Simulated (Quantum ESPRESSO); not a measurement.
```xyz
8
Lattice="4.1239 0.0000 0.0000 -2.0620 3.5714 0.0000 0.0000 0.0000 7.0280" Properties=species:S:1:pos:R:3 pbc="T T T"
Bi     0.0000     2.3810     1.7570
Bi     2.0620     1.1905     5.2710
F      0.0000     0.0000     5.2710
F      0.0000     0.0000     1.7570
F      2.0620     1.1905     0.5549
F      0.0000     2.3810     6.4731
F      0.0000     2.3810     4.0690
F      2.0620     1.1905     2.9591
```
Geometry: a computed entry of the Materials Project; it was not checked against measured cells. It is BiF3 in P6₃/mmc; whether this form has been observed was not checked. Stability against distortions was not tested.

A lattice sum over point charges, one formal value an element (Bi +3, F -1), with no Sternheimer factor, costs far less than a self-consistent run. Taken along the main axis of each site's self-consistent tensor, it gives:

| site | V along that axis, point charges (a.u.) |
|---|---|
| Bi (atoms 1, 2) | -0.003 |
| F1 (atoms 3, 4) | -0.074 |
| F2 (atoms 5, 6, 7, 8) | 0.037 |

How do the values of the PAW reconstruction of the field gradient on a scalar-relativistic PBE ground state (a modified build of Quantum ESPRESSO, JTH datasets) compare?


```json
[
 {"site": "Bi", "Vzz, PAW (a.u.)": "-2.012", "PAW over point charges": "610"},
 {"site": "F1", "Vzz, PAW (a.u.)": "-0.751", "PAW over point charges": "10"},
 {"site": "F2", "Vzz, PAW (a.u.)": "0.324", "PAW over point charges": "8.7"}
]
```
  Cores are frozen. Against all-electron runs on small test molecules, this scheme's |Vzz| missed by −6 to +4 % (−29 % in KF) on F. Bi had no test against all-electron runs. Spin–orbit coupling is left out, a limit on Bi.
